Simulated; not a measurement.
CdSe (zinc blende, F-43m) at seven volumes, PBE in a plane-wave PAW code, scaled uniformly. One row is withheld.

```csv
V (Å³/atom),P (GPa),gap on the k-mesh (eV)
27.061,5.25,0.69
27.953,3.19,0.62
28.845,1.46,0.56
29.737,-0.01,0.49
30.629,?,?
31.521,-2.28,0.37
32.413,-3.16,0.32
```

Question: Fit the shown pressures and predict the withheld one.

Answer: P = (3/2)B₀(x^(7/2) − x^(5/2))[1 + (3/4)(B′ − 4)(x − 1)] with x = (V₀/V)^(2/3). Least squares on the six rows gives V₀ = 29.733 Å³/atom, B₀ = 44.7 GPa, B′ = 4.66. At V = 30.629, x = 0.9804 and P = -1.24 GPa. The run itself gave -1.24 GPa.

Question: Do the same for the gap.

Answer: A parabola in y = ln(V/V₀) gives E_g = 0.49 + (-2.1)y + (0)y² eV; at y = 0.0297 that is 0.43 eV. The run gave 0.43 eV.

The cell was relaxed with PBE under the symmetry of its start. Scalar-relativistic: spin–orbit coupling is off unless named, which matters more the heavier the elements.

Potentials: the later of the program's two PAW sets.
